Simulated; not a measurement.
One geometry of TiO, one setting changed: set of potentials

Method: DFT PBE, scalar-relativistic, plane waves. The atoms stay where they are, in a cell that isn't relaxed at these levels; pressure is positive in compression.

```
Ti O
1.0
     4.67000   -2.07100    0.00000
     4.67000    2.07100    0.00000
    -1.76356    0.00000    5.58309
Ti O
5 5
Direct
  0.00000 0.00000 0.50000
  0.33600 0.33600 0.16400
  0.66400 0.66400 0.83600
  0.34000 0.34000 0.66660
  0.66000 0.66000 0.33340
  0.18100 0.18100 0.32400
  0.81900 0.81900 0.67600
  0.16500 0.16500 0.81900
  0.83500 0.83500 0.18100
  0.50000 0.50000 0.00000
```

- Γ-centred k-mesh: 10×10×6
- occupation rule: Gaussian smearing, 0.1 eV
- spin treatment: unpolarised

| set of potentials | cutoff (eV) | gap on mesh (eV) | P (GPa) | largest force (eV/Å) |
| --- | --- | --- | --- | --- |
| PAW (default set) | 420 | metal | 2.3 | 2.024 |
| PAW (harder set) | 930 | metal | 2.3 | 2.027 |
| norm-conserving potentials | 1240 | metal | 2.2 | 2.028 |


1 further run of this set didn't finish or converge.

Timing: 3 timed runs behind this (PBE single point; inputs of 10 atoms) needed 63 s to 8.7 min of wall time each, on 2 threads of Intel Xeon at 2.5 GHz (Skylake/Cascade Lake). The hosts were shared with other jobs. The program was a development build.
